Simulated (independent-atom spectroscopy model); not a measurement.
# X-ray reflectivity of Ga₂O₃ / SrTiO₃

Model calculation of the specular X-ray reflectivity by Parratt recursion with Névot-Croce roughness and Henke factors; no beam divergence or background; θ is the grazing angle of incidence, not 2θ. Photon energy 17479.3 eV; layers from the top.

```
 layer  density (g/cm³)  thickness (nm)  roughness of its top (nm)
 Ga₂O₃             5.39            7.72                       0.43
SrTiO₃             5.12       substrate                       0.23
```

(θ (°), log₁₀ R): (0.100, -0.03), (0.150, -0.43), (0.200, -1.34), (0.250, -1.97), (0.300, -2.44), (0.350, -2.70), (0.400, -2.91), (0.450, -3.17), (0.500, -3.48), (0.550, -3.74), (0.600, -3.87), (0.650, -3.98), (0.700, -4.17), (0.750, -4.44), (0.800, -4.69), (0.850, -4.79), (0.900, -4.85), (0.950, -5.00), (1.000, -5.27), (1.050, -5.56), (1.100, -5.66), (1.150, -5.67), (1.200, -5.78), (1.250, -6.05), (1.300, -6.42), (1.350, -6.57), (1.400, -6.50), (1.450, -6.55), (1.500, -6.81), (1.550, -7.30), (1.600, -7.61), (1.650, -7.38), (1.700, -7.33), (1.750, -7.55), (1.800, -8.12)

The reflectivity stays below one half from 0.15° on. Away from its ends the grid shows 2 minima deeper than 0.02 in log₁₀ R, and log₁₀ R is -8.1 at 1.8°.
